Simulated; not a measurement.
CdPS₃ in space group R-3 (No. 148; Cd on 6c, P on 6c, S on 18f) at seven volumes, the unnamed program at the LDA level (PAW), shape and atoms relaxed at each. One row is withheld.

```json
[
 {"V (Å³/atom)": "18.575", "P (GPa)": "4.01", "gap on the k-mesh (eV)": "2.06"},
 {"V (Å³/atom)": "19.187", "P (GPa)": "2.25", "gap on the k-mesh (eV)": "1.99"},
 {"V (Å³/atom)": "19.800", "P (GPa)": "0.93", "gap on the k-mesh (eV)": "1.89"},
 {"V (Å³/atom)": "20.412", "P (GPa)": "0.00", "gap on the k-mesh (eV)": "1.82"},
 {"V (Å³/atom)": "21.025", "P (GPa)": "-0.63", "gap on the k-mesh (eV)": "1.77"},
 {"V (Å³/atom)": "21.637", "P (GPa)": "-0.95", "gap on the k-mesh (eV)": "1.73"},
 {"V (Å³/atom)": "22.249", "P (GPa)": "?", "gap on the k-mesh (eV)": "?"}
]
```

Q: Fit the shown pressures and predict the withheld one.

A: Third-order Birch–Murnaghan: P = (3/2)B₀(x^(7/2) − x^(5/2))[1 + (3/4)(B′ − 4)(x − 1)] with x = (V₀/V)^(2/3). Least squares on the six rows gives V₀ = 20.420 Å³/atom, B₀ = 24.84 GPa, B′ = 12.49. At V = 22.249, x = 0.9444 and P = -1.16 GPa. The run itself gave -1.09 GPa.

Q: Do the same for the gap.

A: A parabola in y = ln(V/V₀) gives E_g = 1.83 + (-2.0)y + (5)y² eV; at y = 0.0858 that is 1.69 eV. The run gave 1.72 eV.

The workflow started from an entry of the Crystallography Open Database (COD); the relaxed space group is not among those it files for this formula. COD files the formula under space group No. 146. Its standing as an ambient phase is unchecked. Symmetry was held in the LDA relaxation; its stability against distortions is not shown here. A crystal of weakly bound layers computed without a dispersion correction: the cell and the soft elastic constants depend strongly on that. Spin–orbit coupling is left out wherever it is not named.

Potentials: the later of the program's two PAW sets.
